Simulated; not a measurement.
TiPbO3 (cubic perovskite)

```
TiPbO3
1.0
    3.93551     0.00000     0.00000
    0.00000     3.93551     0.00000
    0.00000     0.00000     3.93551
Pb Ti O
1 1 3
Direct
  0.00000   0.00000   0.00000
  0.50000   0.50000   0.50000
  0.00000   0.50000   0.50000
  0.50000   0.50000   0.00000
  0.50000   0.00000   0.50000
```

The slice is a {110} plane (indices of the conventional cell) through the point (0.000, 0.000, 0.000) (fractional), spanned by u = [100] and v = [011] in vectors of this cell: u (3.94 Å) and v (5.57 Å, at 90° to u). It covers one period; positions are fractions (u, v).

Calculation: r2SCAN (plane waves to 500 eV, PAW, scalar-relativistic). k mesh 8×8×8. Inside the PAW spheres the values are not all-electron values, and peaks at nuclei hang on which shells count as valence. Spin-orbit coupling is left out, though Pb is heavy. The PAW data are the program's earlier set. This is a high-temperature form of TiPbO3. TiPbO3 is run without spin polarisation. TiPbO3 was relaxed with its symmetry unable to fall.

Q: What is the ELF at the midpoint of the shortest Ti–O line in this plane (1.97 Å)?

A: 0.19.

Q: What is the valence density on the shortest Ti–O line in this plane (1.97 Å), at its midpoint?

A: 0.69 e/Å³.

Q: Sketch the valence electron density on this plane as a map.

A: 
```
|9988887766443322000000000022334466778888|
|8888777755443311000000000011334455777788|
|7777776644332211110000001111223344667777|
|6666554433222211111111111111222233445566|
|4444443322221111111111111111112222334444|
|3333332222111111111111111111111122223333|
|2222221111111111112222221111111111112222|
|2222221111111111222222222211111111112222|
|3333332222111122223333332222111122223333|
|5544443333222233445555554433222233334444|
|6666554433333344667777776644333333445566|
|8877775544444466888899888866444444557777|
|9988776655445577889999998877554455667788|
|9999886655445577999999999977554455668899|
|9988776655445577889999998877554455667788|
|8877775544444466888899888866444444557777|
|6666554433333344667777776644333333445566|
|5544443333222233445555554433222233334444|
|3333332222111122223333332222111122223333|
|2222221111111111222222222211111111112222|
|2222221111111111112222221111111111112222|
|3333332222111111111111111111111122223333|
|4444443322221111111111111111112222334444|
|6666554433222211111111111111222233445566|
|7777776644332211110000001111223344667777|
|8888777755443311000000000011334455777788|
|9988887766443322000000000022334466778888|
|9999887766553322000000000022335566778899|
```
Scale: ten equal steps from -1.37 (start of '0') to 1.08 (end of '9'), in the order '0123456789'. Values: log₁₀ of the valence density in e/Å³. The map has 20 points along u (two characters each, u = 0 at the left) and 28 along v (v = 0 in the bottom row). The scale is logarithmic, as a density can span decades between atoms and voids.
